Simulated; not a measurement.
Q: Write an input for a single-point calculation of KAcS2 with PBE (scalar-relativistic), a cutoff of 600 eV (density cutoff 5 times that), a Γ-centred 6×6×6 mesh and Gaussian smearing of 0.05 eV, without spin polarisation. Forces, stress and eigenvalues are wanted. The structure:
```
K Ac S
1.0
     2.3395871615    1.3507612775    8.4935941778
    -2.3395871615    1.3507612775    8.4935941778
     0.0000000000   -2.7015225550    8.4935941778
K Ac S
1 1 2
Direct
  0.5000000000 0.5000000000 0.5000000000
  0.0000000000 0.0000000000 0.0000000000
  0.2667000000 0.2667000000 0.2667000000
  0.7333000000 0.7333000000 0.7333000000
```

A: 
```yaml
crystal:
  lattice:
    - [2.3395871615, 1.3507612775, 8.4935941778]
    - [-2.3395871615, 1.3507612775, 8.4935941778]
    - [0.0, -2.701522555, 8.4935941778]
  atoms:
    - { symbol: K, position: [0.5, 0.5, 0.5] }
    - { symbol: Ac, position: [0.0, 0.0, 0.0] }
    - { symbol: S, position: [0.2667, 0.2667, 0.2667] }
    - { symbol: S, position: [0.7333, 0.7333, 0.7333] }
basis:
  ecutwfc: 600
  ecutrho_ratio: 5
kpoints:
  mp_grid: { grid: [6, 6, 6] }
hamiltonian:
  xc: pbe
scf:
  occupations: { method: gaussian, width: 0.05 }
output:
  forces: true
  stress: true
  eigenvalues: true
```

Launched as:
```sh
dft run input.yaml --threads 4 --pin off --max-ram 8192MiB --backend cpu --events-out ev --progress --plain --runs-dir out
```

Run as written, it has 42 valence electrons, 5385 plane waves at Γ, 12 symmetry operations and 32 irreducible k-points; it took 8 SCF iterations in all. Cost: 9.9 s on 4 threads of Arm Neoverse N1, with other jobs on the host, peak memory 0.97 GiB.

This is a trial structure made by placing the elements on a prototype's sites, so it needn't be the stable form.
